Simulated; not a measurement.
The relaxed structure here is a generated cell of Pt: the first start was made by placing the elements on the sites of a structure type, and the end was not matched to a known phase here, so it may be hypothetical. Known forms of Pt include space group No. 225.

A relaxed structure of Pt. Space group R-3m (No. 166), AFLOW prototype A_hR3_166_ac (C19, as in Sm). The numbers are results of PBEsol (plane waves to 420 eV, PAW, scalar-relativistic), not measurements.

```cif
data_Pt3
_chemical_formula_sum 'Pt3'
_space_group_name_H-M_alt 'P 1'
_space_group_IT_number 1
_cell_length_a 7.12501
_cell_length_b 7.12501
_cell_length_c 7.12501
_cell_angle_alpha 22.202
_cell_angle_beta 22.202
_cell_angle_gamma 22.202
loop_
_space_group_symop_operation_xyz
  'x, y, z'
loop_
_atom_site_label
_atom_site_type_symbol
_atom_site_fract_x
_atom_site_fract_y
_atom_site_fract_z
_atom_site_occupancy
Pt1 Pt 0.00000 0.00000 0.00000 1
Pt2 Pt 0.22268 0.22268 0.22268 1
Pt3 Pt 0.77732 0.77732 0.77732 1
```

```json
{
 "volume_per_atom": "15.10 Å³",
 "band_gap": "no gap (metallic)",
 "Density of states at the Fermi level": "about 1.8 states/eV/atom (0.05 eV Fermi–Dirac broadening, 20×20×20 k-mesh)",
 "shortest_distances": "Pt–Pt 2.74 Å",
 "k-mesh": "20×20×20"
}
```

No spin polarisation in the result.

The run could not lower the symmetry of its start; a shaken copy of this end point relaxes with PBEsol to I4/mmm (No. 139), 0.03 eV/atom lower.
